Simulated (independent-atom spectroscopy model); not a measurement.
**LaGePt: electron backscattering and penetration**

Material: LaGePt, density 9.777 g/cm³ (from a DFT-relaxed cell). Monte Carlo simulation with 6000 electron tracks, free-atom Dirac elastic cross sections and the Joy-Luo stopping power; no straggling, secondaries or channelling.

Input settings:

```yaml
task: "sem"
elements: ["La", "Ge", "Pt"]
counts: [1, 1, 1]
density: 9.777   # g/cm^3
beam_energy: [2, 7, 20]   # keV
tilt: 70   # deg
```

Beam tilt 70° from the normal.

```tsv
beam (keV)	backscatter coefficient	mean exit energy / beam energy	depth holding 99 % of tracks (nm)	median deposition depth (nm)	radius holding 90 % of exits (nm)
2	0.62	0.77	30	5.8	18
7	0.65	0.83	180	40	95
20	0.67	0.85	880	230	480
```

Run: 0.76 s of CPU time on 1 thread of Intel(R) Xeon(R) Processor @ 2.60GHz (shared host), peak memory 0.87 GiB.
